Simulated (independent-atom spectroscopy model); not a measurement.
X-ray reflectivity of Hf / MgO

Simulated: specular X-ray reflectivity by Parratt recursion with Névot-Croce roughness and Henke factors; no beam divergence or background; θ is the grazing angle of incidence, not 2θ. Photon energy 8047.8 eV; layers from the top.

```tsv
layer	density (g/cm³)	thickness (nm)	roughness of its top (nm)
Hf	11.77	24.6	0.57
MgO	3.58	substrate	0.79
```

| θ (°) | log₁₀ R |
| --- | --- |
| 0.09 | -0.02 |
| 0.13 | -0.02 |
| 0.17 | -0.03 |
| 0.21 | -0.04 |
| 0.25 | -0.05 |
| 0.29 | -0.07 |
| 0.33 | -0.09 |
| 0.37 | -0.12 |
| 0.41 | -0.21 |
| 0.45 | -0.65 |
| 0.49 | -0.85 |
| 0.53 | -1.18 |
| 0.57 | -1.68 |
| 0.61 | -1.39 |
| 0.65 | -1.69 |
| 0.69 | -2.33 |
| 0.73 | -1.96 |
| 0.77 | -1.95 |
| 0.81 | -2.43 |
| 0.85 | -2.75 |
| 0.89 | -2.38 |
| 0.93 | -2.43 |
| 0.97 | -2.91 |
| 1.01 | -3.15 |
| 1.05 | -2.80 |
| 1.09 | -2.83 |
| 1.13 | -3.25 |
| 1.17 | -3.56 |
| 1.21 | -3.23 |
| 1.25 | -3.20 |
| 1.29 | -3.52 |
| 1.33 | -3.92 |
| 1.37 | -3.66 |
| 1.41 | -3.56 |
| 1.45 | -3.78 |
| 1.49 | -4.19 |
| 1.53 | -4.10 |
| 1.57 | -3.93 |
| 1.61 | -4.05 |
| 1.65 | -4.41 |

The reflectivity stays below one half from 0.45° on. Away from its ends the grid shows 7 minima deeper than 0.02 in log₁₀ R, and log₁₀ R is -4.4 at 1.65°.
